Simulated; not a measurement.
GaP (wurtzite) was relaxed and computed twice (plane waves, PAW), once with PBE and once with PBEsol.

```json
[
 {"": "cell", "run 1": "a = 3.8329 Å, b = 3.8329 Å, c = 6.3185 Å, α = 90.00°, β = 90.00°, γ = 120.00°", "run 2": "a = b = 3.8817 Å, c = 6.3953 Å, α = β = 90.00°, γ = 120.00°"},
 {"": "gap (eV)", "run 1": "1.29", "run 2": "1.29"},
 {"": "ΔH_f (eV/atom)", "run 1": "-0.40", "run 2": "-0.42"},
 {"": "B₀ by P(V) fit (GPa)", "run 1": "84.5", "run 2": "76.3"},
 {"": "electron conductivity mass (mₑ)", "run 1": "0.18", "run 2": "0.18"}
]
```

Question: Which run used which functional?

Answer: Run 1 is PBEsol, run 2 is PBE.

Not the usual ambient phase: GaP, wurtzite. All cells were relaxed under the symmetry of their starts (and spin orders); stability against distortions was not tested throughout. Scalar-relativistic: spin–orbit coupling is off unless named, which matters more the heavier the elements.

Potentials: the later of the program's two PAW sets.

The program is a plane-wave DFT code.

Formation energies count from the lowest solids of the elements computed at the same level, not from gases.
